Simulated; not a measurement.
**Os: stiffness from a series of strains**

```
CELL_PARAMETERS angstrom
2.73410 0.00000 0.00000
-1.36705 2.36780 0.00000
0.00000 0.00000 4.31970
ATOMIC_POSITIONS crystal
Os 0.33333 0.66667 0.25000
Os 0.66667 0.33333 0.75000
```

Atom numbers follow the list: Os1, Os2.

The conventional cell has a = 2.734 Å, b = 2.734 Å, c = 4.320 Å, α = 90.00°, β = 90.00°, γ = 120.00°. Os (atom 1) is surrounded by 12 Os at 2.68 to 2.73 Å.

The cell comes from COD entry 9017843, which wasn't checked; take it as a given geometry.

No spin–orbit coupling, which matters for the heavy atoms here.

Theory: DFT, PBEsol, all-electron LAPW, scalar-relativistic.

Settings: a Γ-centred 17×17×10 k mesh, Fermi–Dirac smearing of 0.08 eV, basis error target 1 meV/atom, no spin polarisation.

The strain is applied along the Cartesian axes of the cell as listed (the other components stay zero). Fractional coordinates are held (clamped ions).

σ is the change of stress from the unstrained cell, whose pressure is -2.70 GPa (positive in compression); in σ tension is positive, so slopes are stress–strain coefficients at that pressure. In a metal the k mesh adds noise.

Only quantities that a quadratic follows smoothly over the whole series are listed; rougher ones are left out.

```tsv
εzz	σzz (GPa)	σxx (GPa)
-0.0200	-18.60	-4.98
0.0000	0.00	0.00
0.0100	8.27	2.17
0.0200	15.90	4.15
```

**Question.** Fit the series and read off the stiffness at zero strain.

**Answer.** Least-squares fits y = p0 + p1 x + p2 x² to the rows give σzz (GPa): p1 = 862, p2 = -3400; σxx (GPa): p1 = 228, p2 = -1000. So C33 = 862 GPa and C13 = 228 GPa, for these axes.

**Question.** One run, at εzz = -0.0100, is withheld. Predict its row.

**Answer.** The fits give -8.97, -2.39; the run gave -8.94, -2.38.

Cost: 5 timed runs behind this (inputs of 2 atoms) took 53 s to 1.8 min of wall time each (median 82 s), on one thread of Arm Neoverse V2 or Intel Xeon 6975P-C (Granite Rapids). Launch command: `dft run input.yaml --threads 1 --pin off --max-ram 3072MiB --backend cpu --events-out ev --progress --plain --runs-dir out`. The hosts were shared, and the program was a development build.
